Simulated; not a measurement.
TiPbO₃:
```
CELL_PARAMETERS angstrom
      3.88456     0.00000     0.00000
      0.00000     3.88456     0.00000
      0.00000     0.00000     3.88456
ATOMIC_POSITIONS crystal
  Ti 0.50000 0.50000 0.50000
  Pb 0.00000 0.00000 0.00000
  O  0.50000 0.00000 0.50000
  O  0.00000 0.50000 0.50000
  O  0.50000 0.50000 0.00000
```

Relaxed with LDA. Special points in fractions of this cell's reciprocal vectors: Γ (0.000, 0.000, 0.000); X (0.000, 0.500, 0.000); M (0.500, 0.500, 0.000); R (0.500, 0.500, 0.500).

**Question.** List the band energies nearest the valence-band maximum at these points for the unnamed program at the LDA level (PAW).

**Answer.** In eV from the valence-band maximum; about four levels below and three above (degenerate sets whole), none deeper than 8.9 eV; points with the same levels are listed once.

```csv
k,below,above
Γ,-1.75 -1.75 -1.75 -1.12 -1.12 -1.12,1.52 1.52 1.52
X,-1.98 -1.12 -1.12 0.00,1.52 2.67 3.36 3.36
M,-2.99 -2.99 -2.23 -1.60 -0.49,3.39 3.39 4.11
R,-4.75 -4.75 -0.54 -0.54 -0.54,3.71 3.71 3.71
```

Space group Pm-3m (cubic perovskite). This is a known high-temperature phase of the composition, computed here at zero pressure and temperature. Symmetry was held in the LDA relaxation. At this level the phase is dynamically unstable (imaginary phonons). No spin polarisation was allowed. Scalar-relativistic: spin–orbit coupling is off unless named, which matters more the heavier the elements.

Potentials: the earlier of the program's two PAW sets. The files were generated under PBE; for other functionals the program regenerates the frozen cores, and for LDA and PBEsol the local potential too.
